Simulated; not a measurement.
Crystals of one structure type (zinc blende), relaxed and computed with plane-wave PAW PBE; HSE06 gaps on those cells.

```json
[
 {"crystal": "BAs", "a (Å)": "4.809", "gap (eV)": "1.20", "G_Hill (GPa)": "126", "ΔH_f (eV/atom)": "-0.03", "Θ_D (K)": "673", "HSE06 gap (eV)": "1.84"},
 {"crystal": "AlAs", "a (Å)": "5.728", "gap (eV)": "1.50", "G_Hill (GPa)": "39.9", "ΔH_f (eV/atom)": "-0.49", "Θ_D (K)": "384", "HSE06 gap (eV)": "2.13"},
 {"crystal": "GaAs", "a (Å)": "5.744", "gap (eV)": "0.16", "G_Hill (GPa)": "40.7", "ΔH_f (eV/atom)": "-0.35", "Θ_D (K)": "325", "HSE06 gap (eV)": "1.02"},
 {"crystal": "InAs", "a (Å)": "6.186", "gap (eV)": "none", "G_Hill (GPa)": "25.3", "ΔH_f (eV/atom)": "-0.24", "Θ_D (K)": "234", "HSE06 gap (eV)": "0.00"}
]
```

All cells were relaxed under the symmetry of their starts (and spin orders); stability against distortions was not tested throughout. Scalar-relativistic: spin–orbit coupling is off unless named, which matters more the heavier the elements.

Potentials: the later of the program's two PAW sets.

Formation energies count from the lowest solids of the elements computed at the same level, not from gases.
